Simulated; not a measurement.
Relaxed-ion elastic tensor of LaB (rock salt, space group No. 225) in GPa (Voigt order), the unnamed program at the r²SCAN level (PAW); density 5.40 g/cm³, 23.00 Å³ per atom.

```tsv
	1	2	3	4	5	6
1	1.4	84.6	84.6	0.0	0.0	0.0
2	84.6	1.4	84.6	0.0	0.0	0.0
3	84.6	84.6	1.4	0.0	0.0	0.0
4	0.0	0.0	0.0	7.5	0.0	0.0
5	0.0	0.0	0.0	0.0	7.5	0.0
6	0.0	0.0	0.0	0.0	0.0	7.5
```

Question: Is the crystal mechanically stable?

Answer: No: the smallest eigenvalue of C is -83.2 GPa.

Space group Fm-3m (rock salt). The start of the workflow was typed in or built on a structure type; neither database checked (COD, Materials Project) lists it. Its standing as an ambient phase is unchecked. Symmetry was held in the r²SCAN relaxation. At this level the phase is mechanically unstable. Its formation energy is also positive at this level. As this level gives no gap, shear constants depend on the k-mesh and smearing (Fermi–Dirac, 0.1 eV here). On the denser mesh and wider smearing of the elastic run this cell carries a stress of 0.5 GPa. Spin–orbit coupling is left out wherever it is not named.

Potentials: the earlier of the program's two PAW sets. The files were generated under PBE; for other functionals the program regenerates the frozen cores, and for LDA and PBEsol the local potential too.
